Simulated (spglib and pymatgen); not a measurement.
**CaGaSi in P-6m2**

Space group P-6m2 (No. 187); a = b = 4.1079 Å, c = 4.4085 Å, α = β = 90.00°, γ = 120.00°

```csv
atom,site,symmetry,x,y,z
Ca,1e,-6m2,0.6667,0.3333,0.0000
Ga,1b,-6m2,0.0000,0.0000,0.5000
Si,1d,-6m2,0.3333,0.6667,0.5000
```

**Question.** Do the factor-group analysis of the Γ-point phonons.

**Answer.** Point group -6m2, 3 atoms in the primitive cell, 9 modes. Γ = 3E' + 3A2''. Acoustic: E' + A2''. IR active: 2E' + 2A2''. Raman active: 2E'. Silent: none. (Labels as in phonopy's character tables, standard setting.)

The structure is the DFT-relaxed one (GGA, GGA+U or r2SCAN) of Materials Project entry mp-1227042. Analysis: spglib and pymatgen, 0.01 Å.
